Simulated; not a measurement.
## Data sheet: PtS$_{2}$ (DFT)

PtS2:
```cif
data_Pt3S6
_chemical_formula_sum 'Pt3 S6'
_space_group_name_H-M_alt 'R3m :H'
_space_group_IT_number 160
_space_group_name_Hall 'R 3 -2"'
_cell_length_a 3.48003
_cell_length_b 3.48003
_cell_length_c 15.34284
_cell_angle_alpha 90.000
_cell_angle_beta 90.000
_cell_angle_gamma 120.000
loop_
_atom_site_label
_atom_site_type_symbol
_atom_site_symmetry_multiplicity
_atom_site_Wyckoff_symbol
_atom_site_fract_x
_atom_site_fract_y
_atom_site_fract_z
_atom_site_occupancy
Pt1 Pt 3 a 0.00000 0.00000 0.99733 1
S1 S 3 a 0.00000 0.00000 0.24423 1
S2 S 3 a 0.00000 0.00000 0.42514 1
```
(The calculation used a cell of 3 atoms; values per cell refer to that cell.)

Space group R3m (No. 160); conventional cell a = b = 3.480 Å, c = 15.343 Å, α = β = 90.00°, γ = 120.00°.

Method: the unnamed program at the r²SCAN+D4 level (PAW). The cell and atoms are relaxed at this level. Other levels are named where they apply.

**Cell and energy**

* **Volume per atom**: 17.88 Å³
* **Density**: 8.02 g/cm³
* **Formation energy from the elements (no fitted shifts)**: 0.15 eV/atom

**Electronic structure**

Electronic character: metallic (no gap)
Density of states at the Fermi level: 0.49 states/eV per atom (mean over ±0.08 eV)
Gap with spin–orbit coupling: none (metallic)

**Mechanics**

Bulk modulus (Birch–Murnaghan fit): 46.9 GPa
Pressure derivative B′: 9.7

**Charges**

- Bader charges = Pt +0.38, S -0.24 to -0.13 e

The cell is a constructed one: a structure type filled with these elements; neither database checked (COD, Materials Project) lists it. COD files the formula under space group No. 164. Its standing as an ambient phase is unchecked. The cell was relaxed with r²SCAN+D4 under the symmetry of its start; whether a distortion lowers the energy is not shown. No spin polarisation was allowed. The references are the lowest solids computed at this level, not always the standard phases. Spin–orbit coupling is left out wherever it is not named.

Potentials: the earlier of the program's two PAW sets. The files were generated under PBE; for other functionals the program regenerates the frozen cores, and for LDA and PBEsol the local potential too.
